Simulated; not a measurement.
One crystal and one scan (energy against volume) at two levels, r2SCAN (plane waves to 500 eV, PAW, scalar-relativistic) and PBE (plane waves to 420 eV, PAW, scalar-relativistic), each from its own relaxed cell and on its own mesh. The cell shown is that of r2SCAN.

ZrSi$_{2}$ (C49 type, space group Cmcm)

```
CELL_PARAMETERS angstrom
      1.84434    -7.42919     0.00000
      1.84434     7.42919     0.00000
      0.00000     0.00000     3.66679
ATOMIC_POSITIONS crystal
  Si 0.94827 0.05173 0.75000
  Si 0.05173 0.94827 0.25000
  Si 0.24981 0.75019 0.75000
  Si 0.75019 0.24981 0.25000
  Zr 0.60584 0.39416 0.75000
  Zr 0.39416 0.60584 0.25000
```

The volume is varied about the relaxed value V₀ at fixed cell shape. The atoms relax within the cell's symmetry.

E stands for the smeared free energy. Relaxed ZrSi2 has the space group of a phase filed in the COD or a table of measured cells, and wasn't matched to it further. ZrSi2 is run without spin polarisation. ZrSi2 was relaxed with its symmetry unable to fall. With the shape held, the modulus is that of even scaling; a crystal free to change shape is softer. Percentages come from the unrounded values.

Results of r2SCAN:

| Property | Value |
|---|---|
| Lattice constant a (Å) | 3.689 |
| Lattice constant b (Å) | 14.86 |
| Lattice constant c (Å) | 3.667 |
| Relaxed volume (Å³/atom) | 16.75 |
| Bulk modulus at fixed cell shape B₀ (third-order Birch-Murnaghan fit) (GPa) | 132.5 |

Problem. What does PBE give for the same quantities?

Solution. 
```csv
quantity,PBE,r2SCAN − PBE
Lattice constant a (Å),3.704,-0.015 (-0.4 %)
Lattice constant b (Å),14.79,+0.07 (+0.4 %)
Lattice constant c (Å),3.679,-0.012 (-0.3 %)
Relaxed volume (Å³/atom),16.80,-0.05 (-0.3 %)
Bulk modulus at fixed cell shape B₀ (third-order Birch-Murnaghan fit) (GPa),127.5,+5.0 (+3.9 %)
```

r2SCAN gives the higher value for: lattice constant b; bulk modulus at fixed cell shape B₀. r2SCAN gives the lower value for: lattice constant a; lattice constant c. They agree on: relaxed volume (within 0.6 %). Neither level is exact: the differences show how much the result hangs on the functional.

(A scan under strain: stresses follow from slopes of the energy per volume, elastic moduli from its curvatures.)
